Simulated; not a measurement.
A starting guess for InP:

```yaml
crystal:
  lattice:
    - [0.00000, 2.91591, 2.91591]
    - [2.91591, 0.00000, 2.91591]
    - [2.91591, 2.91591, 0.00000]
  atoms:
    - { symbol: P, position: [0.75000, 0.75000, 0.75000] }
    - { symbol: In, position: [0.00000, 0.00000, 0.00000] }
```

What pressure does DFT-PBE with PAW potentials find here?

4.5 GPa.

Cell and atoms are relaxed under the start's symmetry. What changes?

The volume grows by 6.8 % and the energy changes by -22 meV/atom; space group F-43m. Structure at the end of this first relaxation, on a coarse k-mesh:
```yaml
crystal:
  lattice:
    - [0.00000, 2.98011, 2.98011]
    - [2.98011, 0.00000, 2.98011]
    - [2.98011, 2.98011, 0.00000]
  atoms:
    - { symbol: P, position: [0.75000, 0.75000, 0.75000] }
    - { symbol: In, position: [0.00000, 0.00000, 0.00000] }
```

The PBE relaxation kept the symmetry of its start.

Potentials: the later of the program's two PAW sets.
